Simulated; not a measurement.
The elements of this relaxed trial crystal are hidden behind letters.

```
lattice vectors (Å)
   4.7017    0.0000    0.0000
  -2.3508    4.0718    0.0000
   0.0000    0.0000    4.6426
fractional positions
X 0.0000 0.0000 0.5000
Z 0.3333 0.6667 0.0000
Z 0.6667 0.3333 0.0000
```

Level of theory: DFT PBE, scalar-relativistic, plane waves, PAW. Settings of the last relaxation (3-atom cell): 420 eV, 12×12×10 k points, Gaussian smearing of 0.10 eV, no spin polarisation.

* Space group: P6/mmm (No. 191)
* Conventional cell: a = 4.702 Å, c = 4.643 Å
* Volume per atom: 29.63 Å³
* Density: 8.09 g/cm³
* Energy over the elements: −0.24 eV/atom
* Gap on the 12×12×10 mesh of the 3-atom cell: 0 eV (a metal)

Energies are uncorrected and count from the elements' standard states at the same level.

Question: X is an s-block element of period 4 and Z is a d-block element of period 6. Which elements are they?

Answer: X = K, Z = Au, so the formula is KAu2, here in the AlB2 type. Density times volume gives a mean mass of 8.09 × 29.63/1.6605 = 144.4 u per atom, and this set has 144.3 u. K has 12 Au at 3.57 Å; Au has 3 Au at 2.71 Å and 6 K at 3.57 Å. 

These runs have no spin–orbit coupling, which can matter for Au. Symmetry constrained the relaxation, so the result can be a saddle point.

Wall time of the runs with 3 atoms in the input, where recorded: PBE single point, 2.6 s; PBE cell relaxation (4 runs), 6.3 s to 5.6 min each. They ran on one thread of Arm Neoverse V1. Launch command: `dft run input.yaml --threads 1 --pin off --max-ram 2048MiB --backend cpu --events-out ev --progress --plain --runs-dir out`. This isn't a like-for-like benchmark. The hosts were shared, and the program was a development build.
